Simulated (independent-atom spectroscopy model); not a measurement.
## Nd₃Ni₃Bi₄: electron backscattering and penetration

Material: Nd₃Ni₃Bi₄, density 10.086 g/cm³ (from a DFT-relaxed cell). Monte Carlo simulation with 6000 electron tracks, free-atom Dirac elastic cross sections and the Joy-Luo stopping power; no straggling, secondaries or channelling.

Beam tilt 60° from the normal.

```csv
beam (keV),backscatter coefficient,mean exit energy / beam energy,depth holding 99 % of tracks (nm),median deposition depth (nm),radius holding 90 % of exits (nm)
3,0.58,0.77,53,12,30
5,0.58,0.80,110,26,61
50,0.64,0.84,3900,1000,2000
```

Run: 1.4 s of CPU time on 1 thread of Intel(R) Xeon(R) Processor @ 2.60GHz (shared host), peak memory 0.87 GiB.
